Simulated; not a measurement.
Problem. Each is relaxed and computed with DFT-PBE with PAW potentials. Which is the only metal?
A) SiC, zinc blende
B) HfSiO4, I4_1/amd (Hf on 4a, Si on 4b, O on 16h)
C) SiO2, rutile
D) VSi, P-6m2 (V on 1a, Si on 1f)

Solution. D, VSi, P-6m2 (V on 1a, Si on 1f). VSi: metal; HfSiO4: gap 5.31 eV (indirect); SiC: gap 1.37 eV (indirect); SiO2: gap 5.04 eV (direct). Constructed cells (a structure type filled with these elements, in neither database checked): VSi, P-6m2 (V on 1a, Si on 1f). Not the usual ambient phase: SiO2, rutile. Began spin-polarised and lost the moments: VSi, P-6m2 (V on 1a, Si on 1f). All cells were relaxed under the symmetry of their starts (and spin orders); stability against distortions was not tested throughout. Rows with no word on spin ran without spin polarisation. Scalar-relativistic: spin–orbit coupling is off unless named, which matters more the heavier the elements.

Potentials: the later of the program's two PAW sets.
